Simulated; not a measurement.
BiClO:
Space group P4/nmm, origin choice 1 (No. 129); a = b = 3.8509 Å, c = 7.1676 Å, α = β = γ = 90.00°

| atom | site | symmetry | x | y | z |
|---|---|---|---|---|---|
| Bi | 2c | 4mm | 0.5000 | 0.0000 | 0.1747 |
| Cl | 2c | 4mm | 0.0000 | 0.5000 | 0.3552 |
| O | 2a | -4m2 | 0.0000 | 0.0000 | 0.0000 |

Relaxed at zero pressure with plane-wave PAW LDA.

Task: The volume is raised by 9 % and shape and atoms relax at that volume. What pressure results, and how do the axes share the change?

Result: -2.2 GPa; a 0.1 %, b 0.1 %, c 8.8 %; the energy rises by 16 meV/atom.

Task: The gap sampled on the k-mesh is 2.55 eV before. And after?

Result: 2.48 eV.

Task: Give the new structure.

Result: 
Space group P4/nmm, origin choice 1 (No. 129); a = b = 3.854 Å, c = 7.799 Å, α = β = γ = 90.00°

```
atom  site  symmetry       x       y       z
----  ----  --------  ------  ------  ------
Bi      2c       4mm  0.5000  0.0000  0.1614
Cl      2c       4mm  0.0000  0.5000  0.3334
O       2a      -4m2  0.0000  0.0000  0.0000
```

The phase is kept; no other phase was compared at this pressure.

The workflow started from a Materials Project entry (that database holds measured and hypothetical structures alike); the Crystallography Open Database files this formula in space group No. 129, but the cells were not matched. Whether it is the stable phase at ambient conditions was not checked. The cell was relaxed with LDA under the symmetry of its start; phonons on a q-mesh show no instability. A crystal of weakly bound layers computed without a dispersion correction: the cell and the soft elastic constants depend strongly on that. Spin–orbit coupling is left out wherever it is not named.

Potentials: the later of the program's two PAW sets.
